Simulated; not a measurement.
Input file for the program:

Input:
```yaml
crystal:
  lattice:
    - [-2.5806813376, 2.5806813376, 9.4901110483]
    - [2.5806813376, -2.5806813376, 9.4901110483]
    - [2.5806813376, 2.5806813376, -9.4901110483]
  atoms:
    - { symbol: Cs, position: [0.25, 0.75, 0.5] }
    - { symbol: Cs, position: [0.5, 0.5, 0.0] }
kpoints:
  mp_grid: { grid: [11, 11, 11] }
  band_path:
    path:
      - [[0.0, 0.0, 0.0], [0.0, 0.0, 0.5], [0.25, 0.25, 0.25], [0.0, 0.5, 0.0], [0.0, 0.0, 0.0], [0.5, 0.5, -0.5], [0.268486989, 0.731513011, -0.268486989]]  # Γ-X-P-N-Γ-M-S
      - [[-0.268486989, 0.268486989, 0.268486989], [0.0, 0.0, 0.0]]  # S_0-Γ
      - [[0.0, 0.0, 0.5], [-0.036973978, 0.036973978, 0.5]]  # X-R
      - [[0.5, 0.5, -0.036973978], [0.5, 0.5, -0.5]]  # G-M
    npoints: 12
hamiltonian:
  xc: r2scan
  pseudopotentials: { paw: { folder: ./paw }, kind: paw }
scf:
  n_extra_bands: 8
  convergence: { dr2_threshold: 0.0000000001 }
  occupations: { method: gaussian, width: 0.1 }
checkpoint: { write: metal.run }
output:
  forces: true
  stress: true
  eigenvalues: true
  cutoff_correction: 700 eV
  dos:
    e_range: [-15.0, 12.0]
    de: 0.05
    nscf_kmesh: { grid: [17, 17, 17] }
    projected: { site_lists: { cell: [Cs] } }
```

Output (shortened):

```
basis.fft_grid_basis auto: the FFT boxes are laid along the combinations [[1, 0, 1], [0, 1, 1], [0, 0, 1]] of the cell's own vectors, 5.161, 5.161 and 10.168 Å …
Pseudopotential: Cs, paw, valence charge 9
Functional definition: r2SCAN
Crystal: 2 atoms, lattice volume = 252.813 Å³
Basis set: ecut = 500 eV, 6451 PW (Γ), FFT grids on a1+a3, a2+a3, a3, exchange–correlation on 160×160×300 points (64 copies of the dense FFT grid, shifted against one another)
Bands: 17, of which v1, the nominal top of the filled ones, is band 9 counted from 1 (8 counted from 0)
Symmetry: 16 space group operations
Space group: I41/amd (ITA 141), of the structure as read, at distance tolerance 6.3e-5 Å
k-points: 126 of 1331
iter 1 solved again at ethr=7.40e-4 eV; its pass at ethr=3.10e-3 eV (dr2=1.33e-1 eV) is discarded
SCF iter   1: F=—  HF=-11371.980086 eV  |F-HF|=—  |Δ(HF+E_count)|=         —  Δρ=6.95e-3  dr2=1.35e-1  dr2_τ=1.59e-3  ethr=7.40e-4  ⟨swp⟩=1.2  Hψ=17765  notcnv=0
preconditioner: auto → Kerker (q_TF=auto, 1.756 Å⁻¹)
SCF iter   2: F=—  HF=-11371.969493 eV  |F-HF|=—  |Δ(HF+E_count)|=   1.06e-2  Δρ=3.89e-3  dr2=5.90e-2  dr2_τ=1.81e-3  ethr=7.40e-4  ⟨swp⟩=3.8  Hψ=4166  notcnv=0
SCF iter   3: F=—  HF=-11371.995323 eV  |F-HF|=—  |Δ(HF+E_count)|=   2.58e-2  Δρ=1.03e-3  dr2=1.22e-2  dr2_τ=5.91e-5  ethr=3.28e-4  ⟨swp⟩=3.1  Hψ=4467  notcnv=0
SCF iter   4: F=—  HF=-11372.001212 eV  |F-HF|=—  |Δ(HF+E_count)|=   5.89e-3  Δρ=3.73e-4  dr2=6.45e-4  dr2_τ=5.50e-6  ethr=6.78e-5  ⟨swp⟩=2.0  Hψ=4032  notcnv=0
SCF iter   5: F=—  HF=-11372.001694 eV  |F-HF|=—  |Δ(HF+E_count)|=   4.82e-4  Δρ=1.20e-4  dr2=1.25e-4  dr2_τ=5.76e-7  ethr=3.58e-6  ⟨swp⟩=2.8  Hψ=3336  notcnv=0
SCF iter   6: F=—  HF=-11372.001781 eV  |F-HF|=—  |Δ(HF+E_count)|=   8.77e-5  Δρ=9.83e-5  dr2=6.57e-5  dr2_τ=5.64e-7  ethr=6.94e-7  ⟨swp⟩=2.0  Hψ=3072  notcnv=0
SCF iter   7: F=—  HF=-11372.001740 eV  |F-HF|=—  |Δ(HF+E_count)|=   4.14e-5  Δρ=2.79e-5  dr2=3.89e-6  dr2_τ=7.18e-8  ethr=3.65e-7  ⟨swp⟩=2.0  Hψ=3072  notcnv=0
SCF iter   8: F=—  HF=-11372.001745 eV  |F-HF|=—  |Δ(HF+E_count)|=   4.62e-6  Δρ=1.08e-5  dr2=8.60e-7  dr2_τ=8.38e-9  ethr=2.16e-8  ⟨swp⟩=2.0  Hψ=3291  notcnv=0
SCF iter  13: F=-11372.001742 eV  HF=-11372.001742 eV  |F-HF|=5.46e-12  |Δ(HF+E_count)|=  1.82e-12  Δρ=1.43e-8  dr2=1.30e-12  dr2_τ=7.82e-15  ethr=1.00e-12  ⟨swp⟩=5.0  Hψ=6530  notcnv=0
SCF 1 converged in 13 iterations: F = -11372.001742 eV  dr2 = 1.30e-12
NSCF: frozen V_eff on 112 k-points
NSCF: frozen V_eff on 405 k-points
SCF converged after 13 iterations
Free energy (F): -11372.001742 eV
Harris-Foulkes:  -11372.001742 eV  (|F-HF|=5.46e-12)
Internal energy: -11371.990290 eV  (E = F + TS)
E sigma→0 (E₀):  -11371.996016 eV
Entropy (-TS):   -0.011452 eV (-5.726 meV/atom)
Estimated correction to a cutoff of 700 eV: -0.000347 eV
Fermi energy:    1.968604 eV
--- Per-component energies (eV) ---
  E_band       = -202.346533
  E_kinetic    = 283.981883
  E_local      = -822.073923  (includes V_loc(G=0)·N_el)
  E_nonlocal   = 44.625241
  E_hartree    = 291.858944
  E_xc         = -333.365773
  E_vxc        = -296.482544  (∫ρ·V_xc dr)
  E_paw        = -10172.918379  (= ΣΔE_a)
  E_vpaw       = -10.350364  (= ΣTr[D̂ρ^β])
  E_aug_tail   = -0.000013  (compensation charges beyond the density's cutoff)
  E_vtau       = 14.235308  (kinetic-family band-sum trace: ∫τ·v_τ [+ j·A + Jᵃ·Aᵃ] dr)
  E_ewald      = -664.198030
  E_core_change = 0.099760  (= ΣΔE_core)
  E_smearing   = -0.011452  (= −TS)
  E_closure    = 0.000000  (closes the sum)
  Σ components = -11372.001742   (vs F -11372.001742, Δ=0.00e0)
  [band-id]    e_kinetic+e_local+e_nonlocal+2·e_hartree+e_vxc+e_vpaw+e_augmentation_tail+e_vtau = -202.346524   (vs E_band -202.346533, Δ=9.56e-6)
--- Forces (eV/Å), atoms counted from 1 ---
  atom   1  Cs     0.00000000     0.00000000     0.00000000
  atom   2  Cs     0.00000000     0.00000000     0.00000000
  max |Σ_I F_I| component: 3.47e-18 eV/Å
--- Stress (GPa, compression-positive) ---
       -0.001902       0.000000       0.000000
        0.000000      -0.001902       0.000000
        0.000000       0.000000      -0.002736
  P = ⅓ Tr σ = -0.0022 GPa (-0.022 kbar)
--- Band table (eV; the first three rows and the last of 126) ---
  k-point 0: bands = ["-23.0058", "-23.0007", "-9.4902", "-9.3761", "-9.3761", "-9.3709", "-9.3709", "-9.3702", "0.2783", "2.0069", "2.4255", "3.7381", "3.7545", "4.1335", "5.3758", "5.3758", "5.5039"]
  k-point 1: bands = ["-23.0050", "-23.0001", "-9.4859", "-9.3870", "-9.3849", "-9.3807", "-9.3789", "-9.3681", "0.4101", "2.1512", "2.4402", "3.7699", "3.7956", "4.1321", "5.0036", "5.2893", "5.2959"]
  k-point 2: bands = ["-23.0027", "-22.9985", "-9.4746", "-9.4105", "-9.4078", "-9.4059", "-9.3995", "-9.3683", "0.7883", "2.5084", "2.5416", "3.8553", "3.9201", "3.9446", "4.4092", "5.1296", "5.1606"]
  k-point 125: bands = ["-23.0030", "-23.0029", "-9.4318", "-9.4295", "-9.3913", "-9.3816", "-9.3735", "-9.3637", "0.9064", "0.9066", "3.3480", "3.3689", "3.9695", "4.0625", "4.8256", "4.9764", "6.1641"]
```

Cost: roughly 7 core-minutes on shared cores.

Space group I4_1/amd. The workflow started from a Materials Project entry (that database holds measured and hypothetical structures alike); the Crystallography Open Database copy checked does not list it. It is not the phase usual at ambient conditions (space group No. 229). The r²SCAN relaxation kept the symmetry of its start; whether a distortion lowers the energy is not shown. Scalar-relativistic: spin–orbit coupling is off unless named, which matters more the heavier the elements.

Potentials: the earlier of the program's two PAW sets. The files were generated under PBE; for other functionals the program regenerates the frozen cores, and for LDA and PBEsol the local potential too.

The program is a plane-wave DFT code.
